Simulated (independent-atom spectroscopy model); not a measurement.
## Ion backscattering of Rb₄SbRhCl₁₂

Material: Rb₄SbRhCl₁₂, density 3.211 g/cm³ (from a DFT-relaxed cell). Simulated ion backscattering from a thin film (Rutherford cross sections with L'Ecuyer screening, mean atomic weights, no energy loss or resonances); ideal resolution, and atoms about as light as the ion give no peak.

Conditions: 2 MeV ⁴He ions, scattering angle 160°.

| energy (keV) | assignment | relative intensity | kinematic factor | cross section (b/sr) |
| --- | --- | --- | --- | --- |
| 1288 | Cl | 62.3 | 0.6441 | 0.388 |
| 1668 | Rb | 100.0 | 0.8338 | 1.87 |
| 1720 | Rh | 37.0 | 0.8599 | 2.76 |
| 1760 | Sb | 47.4 | 0.8802 | 3.54 |
